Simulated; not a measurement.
BN in space group P6_222 (No. 180; B on 3d, N on 3c) under volume change, the unnamed program at the PBE level (PAW), shape and atoms relaxed at each volume.

```tsv
V (Å³/atom)	E − E(relaxed) (meV/atom)	P (GPa)	gap on the k-mesh (eV)
5.215	62.8	42.06	3.81
5.387	26.5	25.96	3.77
5.559	6.3	12.05	3.73
5.731	0.0	0.00	3.70
5.903	5.7	-10.42	3.66
6.075	21.9	-19.45	3.62
6.246	47.0	-27.26	3.58
```

Task: What does a third-order Birch–Murnaghan fit give for V₀, B₀ and B′?

Result: V₀ = 5.73 Å³/atom, B₀ = 373 GPa, B′ = 3.8.

Task: How does the gap respond to pressure near equilibrium?

Result: dE_g/d ln V ≈ -1.3 eV, so dE_g/dP = −(dE_g/d ln V)/B₀ ≈ 3.5 meV/GPa (for the gap sampled on this mesh).

A made-up cell: these elements were put on the sites of a structure type; neither database checked (COD, Materials Project) lists it. It is none of the well-known phases of BN: layered hexagonal (space group No. 194), zincblende (No. 216) or wurtzite (No. 186). Symmetry was held in the PBE relaxation; whether a distortion lowers the energy is not shown.

Potentials: the later of the program's two PAW sets.
